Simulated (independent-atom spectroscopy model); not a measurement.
X-ray reflectivity of ZrN / GaP / Si

Model calculation of the specular X-ray reflectivity by Parratt recursion with Névot-Croce roughness and Henke factors; no beam divergence or background; θ is the grazing angle of incidence, not 2θ. Photon energy 10000 eV; layers from the top.

| layer | density (g/cm³) | thickness (nm) | roughness of its top (nm) |
| --- | --- | --- | --- |
| ZrN | 7.07 | 27.1 | 0.44 |
| GaP | 3.94 | 4.16 | 0.49 |
| Si | 2.33 | substrate | 0.88 |

```
θ (°)  log₁₀ R
 0.08    -0.01
 0.11    -0.01
 0.14    -0.02
 0.17    -0.02
  0.2    -0.03
 0.23    -0.04
 0.26    -0.06
 0.29    -0.16
 0.32    -1.13
 0.35    -0.84
 0.38    -1.57
 0.41    -1.55
 0.44    -1.48
 0.47    -1.94
  0.5    -2.28
 0.53    -1.98
 0.56    -2.06
 0.59    -2.59
 0.62    -2.70
 0.65    -2.34
 0.68    -2.46
 0.71    -3.13
 0.74    -3.03
 0.77    -2.65
  0.8    -2.81
 0.83    -3.54
 0.86    -3.34
 0.89    -2.97
 0.92    -3.12
 0.95    -3.80
 0.98    -3.68
 1.01    -3.30
 1.04    -3.40
 1.07    -3.94
  1.1    -4.05
 1.13    -3.65
 1.16    -3.66
 1.19    -4.05
 1.22    -4.41
 1.25    -4.01
```

The reflectivity stays below one half from 0.32° on. Away from its ends the grid shows 9 minima deeper than 0.02 in log₁₀ R, and log₁₀ R is -4.0 at 1.25°. Above the critical angle this step would barely resolve the fastest fringes.
